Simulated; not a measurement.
Input file for the program:

Input:
```yaml
crystal:
  lattice:
    - [4.0881637344, 0.0, 0.0]
    - [-2.0440818672, 3.5404536488, 0.0]
    - [0.0, 0.0, 5.3939958408]
  atoms:
    - { symbol: Te, position: [0.3333333333, 0.6666666667, 0.2526432428] }
    - { symbol: Te, position: [0.6666666667, 0.3333333333, 0.7473567572] }
    - { symbol: Pt, position: [0.0, 0.0, 0.0] }
kpoints:
  mp_grid: { grid: [12, 12, 8] }
  band_path:
    path:
      - [[0.0, 0.0, 0.0], [0.5, 0.0, 0.0], [0.3333333333, 0.3333333333, 0.0], [0.0, 0.0, 0.0], [0.0, 0.0, 0.5], [0.5, 0.0, 0.5], [0.3333333333, 0.3333333333, 0.5], [0.0, 0.0, 0.5]]  # Γ-M-K-Γ-A-L-H-A
      - [[0.5, 0.0, 0.5], [0.5, 0.0, 0.0]]  # L-M
      - [[0.3333333333, 0.3333333333, 0.5], [0.3333333333, 0.3333333333, 0.0]]  # H-K
    npoints: 12
basis: { xc_grid: 2 }
hamiltonian:
  xc: pbe
  pseudopotentials: { kind: paw }
scf:
  n_extra_bands: 8
  convergence: { dr2_threshold: 0.0000000001 }
  occupations: { method: gaussian, width: 0.05 }
checkpoint: { write: metal.run }
output:
  forces: true
  stress: true
  eigenvalues: true
  cutoff_correction: 700 eV
  dos:
    e_range: [-15.0, 12.0]
    de: 0.05
    nscf_kmesh: { grid: [18, 18, 12] }
    projected: { site_lists: { cell: [Pt, Te] } }
```

Output (shortened):

```
Pseudopotential: Te, paw, valence charge 16
Pseudopotential: Pt, paw, valence charge 18
Functional definition: PBE
Crystal: 3 atoms, lattice volume = 78.072 Å³
Basis set: ecut = 420 eV, 1555 PW (Γ), exchange–correlation on 60×60×80 points (8 copies of the dense FFT grid, shifted against one another)
Bands: 33, of which v1, the nominal top of the filled ones, is band 25 counted from 1 (24 counted from 0)
Symmetry: 12 space group operations
Space group: P-3m1 (ITA 164), of the structure as read, at distance tolerance 4.3e-5 Å
k-points: 131 of 1152
SCF iter   1: F=—  HF=-26484.099583 eV  |F-HF|=—  |Δ(HF+E_count)|=         —  Δρ=2.25e-3  dr2=3.84e-3  ethr=1.77e-3  ⟨swp⟩=6.9  Hψ=19741  notcnv=0  defer=61
preconditioner: auto → LDOS
SCF iter   2: F=—  HF=-26484.100506 eV  |F-HF|=—  |Δ(HF+E_count)|=   9.23e-4  Δρ=1.48e-3  dr2=2.68e-3  ethr=7.67e-6  ⟨swp⟩=2.0  Hψ=9210  notcnv=0  defer=352
SCF iter   3: F=—  HF=-26484.099677 eV  |F-HF|=—  |Δ(HF+E_count)|=   8.30e-4  Δρ=2.89e-4  dr2=9.81e-5  ethr=5.35e-6  ⟨swp⟩=2.0  Hψ=6795  notcnv=0  defer=352
SCF iter   4: F=—  HF=-26484.099674 eV  |F-HF|=—  |Δ(HF+E_count)|=   2.70e-6  Δρ=5.95e-5  dr2=1.67e-6  ethr=1.96e-7  ⟨swp⟩=2.0  Hψ=6709  notcnv=0  defer=352
SCF iter   5: F=—  HF=-26484.099676 eV  |F-HF|=—  |Δ(HF+E_count)|=   1.78e-6  Δρ=1.16e-5  dr2=7.61e-8  ethr=3.34e-9  ⟨swp⟩=2.0  Hψ=5418  notcnv=0  defer=352
SCF iter   6: F=—  HF=-26484.099676 eV  |F-HF|=—  |Δ(HF+E_count)|=   1.05e-7  Δρ=3.05e-6  dr2=6.29e-9  ethr=1.52e-10  ⟨swp⟩=2.0  Hψ=6673  notcnv=0  defer=352
SCF iter   7: F=—  HF=-26484.099676 eV  |F-HF|=—  |Δ(HF+E_count)|=   7.80e-9  Δρ=6.48e-7  dr2=3.53e-10  ethr=1.26e-11  ⟨swp⟩=2.5  Hψ=6419  notcnv=0  defer=352
SCF iter   8: F=-26484.099676 eV  HF=-26484.099676 eV  |F-HF|=7.28e-12  |Δ(HF+E_count)|=  2.18e-10  Δρ=1.40e-7  dr2=2.05e-11  ethr=1.00e-12  ⟨swp⟩=10.3  Hψ=20207  notcnv=0
SCF 1 converged in 8 iterations: F = -26484.099676 eV  dr2 = 2.05e-11
NSCF: frozen V_eff on 111 k-points
NSCF: frozen V_eff on 394 k-points
SCF converged after 8 iterations
Free energy (F): -26484.099676 eV
Harris-Foulkes:  -26484.099676 eV  (|F-HF|=7.28e-12)
Internal energy: -26484.098368 eV  (E = F + TS)
E sigma→0 (E₀):  -26484.099022 eV
Entropy (-TS):   -0.001308 eV (-0.436 meV/atom)
Estimated correction to a cutoff of 700 eV: -0.004944 eV
Fermi energy:    12.640890 eV
--- Per-component energies (eV) ---
  E_band       = -749.136569
  E_kinetic    = 998.922862
  E_local      = -4747.106889  (includes V_loc(G=0)·N_el)
  E_nonlocal   = -421.538466
  E_hartree    = 2490.709224
  E_xc         = -510.697587
  E_vxc        = -511.596562  (∫ρ·V_xc dr)
  E_paw        = -18779.078569  (= ΣΔE_a)
  E_vpaw       = -1049.235785  (= ΣTr[D̂ρ^β])
  E_aug_tail   = -0.000123  (compensation charges beyond the density's cutoff)
  E_ewald      = -5515.308819
  E_smearing   = -0.001308  (= −TS)
  E_closure    = 0.000000  (closes the sum)
  Σ components = -26484.099676   (vs F -26484.099676, Δ=0.00e0)
  [band-id]    e_kinetic+e_local+e_nonlocal+2·e_hartree+e_vxc+e_vpaw+e_augmentation_tail = -749.136515   (vs E_band -749.136569, Δ=5.43e-5)
--- Forces (eV/Å), atoms counted from 1 ---
  atom   1  Te     0.00000000     0.00000000     0.00006029
  atom   2  Te     0.00000000     0.00000000    -0.00006029
  atom   3  Pt     0.00000000     0.00000000     0.00000000
  max |Σ_I F_I| component: 1.45e-19 eV/Å
--- Stress (GPa, compression-positive) ---
        0.002936       0.000000       0.000000
        0.000000       0.002936       0.000000
        0.000000       0.000000       0.000426
  P = ⅓ Tr σ = 0.0021 GPa (0.021 kbar)
--- Band table (eV; the first three rows and the last of 131) ---
  k-point 0: bands = ["-86.3943", "-40.6481", "-40.6481", "-40.5567", "-24.8518", "-24.8518", "-24.8431", "-24.8410", "-24.8405", "-24.8405", "-24.8397", "-24.8397", "-24.8340", "-24.8340", "-0.9935", "1.9770", "6.2649", "7.1641", "7.1641", "9.0363", …
  k-point 1: bands = ["-86.3943", "-40.6481", "-40.6481", "-40.5567", "-24.8514", "-24.8514", "-24.8430", "-24.8410", "-24.8410", "-24.8410", "-24.8396", "-24.8396", "-24.8340", "-24.8340", "-0.9309", "1.7821", "6.5259", "7.1740", "7.1740", "9.0323", …
  k-point 2: bands = ["-86.3943", "-40.6481", "-40.6481", "-40.5567", "-24.8501", "-24.8501", "-24.8428", "-24.8421", "-24.8421", "-24.8412", "-24.8396", "-24.8396", "-24.8341", "-24.8341", "-0.7507", "1.3284", "7.1556", "7.1983", "7.1983", "9.0232", …
  k-point 130: bands = ["-86.3942", "-40.6499", "-40.6499", "-40.5565", "-24.8478", "-24.8478", "-24.8449", "-24.8440", "-24.8391", "-24.8391", "-24.8391", "-24.8361", "-24.8353", "-24.8353", "1.1052", "1.1052", "6.8814", "6.9437", "6.9437", "8.7185", …
```

Cost: around 40 core-seconds (rough) on shared cores.

The cell was relaxed with PBE under the symmetry of its start. No spin polarisation was allowed. A crystal of weakly bound layers computed without a dispersion correction: the cell and the soft elastic constants depend strongly on that. Spin–orbit coupling is left out wherever it is not named.

Potentials: the later of the program's two PAW sets.

The program is a plane-wave DFT code.
